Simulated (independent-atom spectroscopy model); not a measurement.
## X-ray reflectivity of CuO / Si

Model calculation of the specular X-ray reflectivity by Parratt recursion with Névot-Croce roughness and Henke factors; no beam divergence or background; θ is the grazing angle of incidence, not 2θ. Photon energy 17479.3 eV; layers from the top.

| layer | density (g/cm³) | thickness (nm) | roughness of its top (nm) |
| --- | --- | --- | --- |
| CuO | 5.73 | 3.53 | 0.8 |
| Si | 2.33 | substrate | 0.12 |

(θ (°), log₁₀ R): (0.100, -0.04), (0.150, -0.88), (0.200, -1.27), (0.250, -1.62), (0.300, -1.96), (0.350, -2.31), (0.400, -2.70), (0.450, -3.15), (0.500, -3.70), (0.550, -4.42), (0.600, -4.87), (0.650, -4.57), (0.700, -4.40), (0.750, -4.37), (0.800, -4.42), (0.850, -4.52), (0.900, -4.66), (0.950, -4.81), (1.000, -4.96), (1.050, -5.09), (1.100, -5.20), (1.150, -5.28), (1.200, -5.35), (1.250, -5.42), (1.300, -5.49), (1.350, -5.56), (1.400, -5.63), (1.450, -5.70), (1.500, -5.77), (1.550, -5.84), (1.600, -5.90), (1.650, -5.97), (1.700, -6.03), (1.750, -6.09), (1.800, -6.15), (1.850, -6.21), (1.900, -6.26), (1.950, -6.32), (2.000, -6.38), (2.050, -6.43), (2.100, -6.49), (2.150, -6.54), (2.200, -6.59), (2.250, -6.65), (2.300, -6.70), (2.350, -6.75), (2.400, -6.80), (2.450, -6.85), (2.500, -6.90), (2.550, -6.95), (2.600, -7.00), (2.650, -7.05), (2.700, -7.10), (2.750, -7.14), (2.800, -7.19), (2.850, -7.24), (2.900, -7.29), (2.950, -7.33), (3.000, -7.38), (3.050, -7.43)

The reflectivity stays below one half from 0.15° on. Away from its ends the grid shows 1 minimum deeper than 0.02 in log₁₀ R, and log₁₀ R is -7.4 at 3.05°.
